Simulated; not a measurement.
**Structures of Cs₂PdI₆: which is lowest?**

Plane-wave DFT with scalar-relativistic PAW potentials, cutoff 420 eV, Γ-centred meshes chosen by cell and gap, Gaussian smearing with energies taken to zero width. Every cell was relaxed (cell and atoms) in a run of its own, within the symmetry of its start. Functional: PBE.

Relaxed structures (starts from databases or built by putting these elements on another compound's sites):
A. I4/mmm, 9 atoms in the computed cell, a = 9.230 Å, c = 9.331 Å; sites (symmetry × multiplicity) Cs -4m2 × 4, Pd 4/mmm × 2, I 4mm × 4 + m.2m × 8; start: database
B. Fm-3m, 9 atoms in the computed cell, a = 11.697 Å; sites (symmetry × multiplicity) Cs -43m × 8, Pd m-3m × 4, I 4m.m × 24; start: database

Rank them by energy. Could pressure change the order?

```tsv
structure	group	E − E(lowest) (meV/atom)	V (Å³/atom)	gap on mesh (eV)
B	Fm-3m	0.0	44.45	0.14
A	I4/mmm	7.1	44.16	0.58
```

B is lowest, 7 meV/atom under A. The two lowest differ in volume by under 3 %, too little for a first-order estimate of what pressure does to that pair (other pairs aren't weighed here); with rigid cells even 3 % in favour of the higher one would need about 1 GPa. Other structures may lie lower than all of these, and vibrations aren't counted.

Spin-orbit coupling is left out, which matters for the bands of heavy elements.

Of two timed runs behind this (PBE cell relaxation; inputs of 9 atoms), the shorter took 60 s of wall time and the longer 5 min, on one thread of Intel Xeon Platinum 8488C (Sapphire Rapids) or virtual AMD Turin (Zen 5). Launch command: `dft run input.yaml --threads 1 --pin off --max-ram 2560MiB --backend cpu --events-out ev --progress --plain --runs-dir out`. The hosts were shared with other jobs. The program was a development build.
